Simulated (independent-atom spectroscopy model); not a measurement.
Calculated thin-foil intensities (RBEB ionisation, xraylib yields and rates) for an ideal detector. Only a fixed set of main lines is modelled (Kα, Kβ; from Sc Lℓ, Lη, Lα, Lβ1-4,6,15, Lγ1-3; from Gd Mα and Mβ, which are rough), and Siegbahn partners within 80 eV are merged at their weighted mean. Lines under 0.5 % are left out. Conditions: 80 keV beam, spectrum up to 20 keV.

Question: Which composition gives this spectrum?

| energy (keV) | relative intensity |
| --- | --- |
| 1.645 | 100.0 |
| 1.699 | 29.5 |
| 1.740 | 49.6 |
| 1.836 | 1.4 |
| 2.016 | 2.3 |
| 2.120 | 0.70 |
| 2.293 | 61.3 |
| 2.395 | 22.0 |
| 2.467 | 4.8 |
| 2.518 | 2.1 |
| 2.623 | 0.76 |
| 2.831 | 0.76 |
| 6.960 | 2.1 |
| 7.893 | 45.5 |
| 8.905 | 3.6 |
| 9.023 | 19.0 |
| 9.163 | 4.6 |
| 9.346 | 7.9 |
| 10.516 | 3.5 |
| 10.866 | 2.1 |
| 17.374 | 6.4 |
| 17.479 | 12.2 |
| 19.601 | 3.1 |

In this model the signal per atom, relative to the largest, is 1.00 for the peak at 1.645, 0.496 for the peak at 1.740, 0.613 for the peak at 2.293.

A. HfSiMo
B. Hf₉SiMo₄
C. Hf₁₀SiMo₃
D. Hf₂SiMo₃

Answer: A. Assignments: 1.645 Hf Mα1,2, 1.699 Hf Mβ, 1.740 Si Kα1,2, 1.836 Si Kβ1,3, 2.016 Mo Lℓ, 2.120 Mo Lη, 2.293 Mo Lα1,2, 2.395 Mo Lβ1, 2.467 Mo Lβ3,4, 2.518 Mo Lβ2,15, 2.623 Mo Lγ1, 2.831 Mo Lγ2,3, 6.960 Hf Lℓ, 7.893 Hf Lα1,2, 8.905 Hf Lβ4, 9.023 Hf Lβ1, 9.163 Hf Lβ3, 9.346 Hf Lβ2,15, 10.516 Hf Lγ1, 10.866 Hf Lγ2,3, 17.374 Mo Kα2, 17.479 Mo Kα1, 19.601 Mo Kβ1,3. Intensity over signal per atom gives Hf 100.0/1.00 ≈ 100, Si 49.6/0.496 ≈ 100, Mo 61.3/0.613 ≈ 100, in the ratio 1 : 1 : 1.
